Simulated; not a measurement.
According to LDA in a plane-wave PAW code, Ge in the β-Sn type structure (I4_1/amd) relaxes to a = 5.070 Å, c = 2.784 Å.

Electronic character: metallic (no gap).

The bulk modulus is 842 kbar. The highest mode at Γ lies at 180 cm^-1.

This is a known high-pressure phase of the composition, computed here at zero pressure and temperature. The cell was relaxed with LDA under the symmetry of its start; whether a distortion lowers the energy is not shown. As this level gives no gap, phonon frequencies hold no LO–TO term and depend on the k-mesh and smearing (Fermi–Dirac, 0.1 eV here). Point labels and valley counts follow the cell and symmetry of the run, lower than the named group. Spin–orbit coupling is left out wherever it is not named.

Potentials: the earlier of the program's two PAW sets. The files were generated under PBE; for other functionals the program regenerates the frozen cores, and for LDA and PBEsol the local potential too.
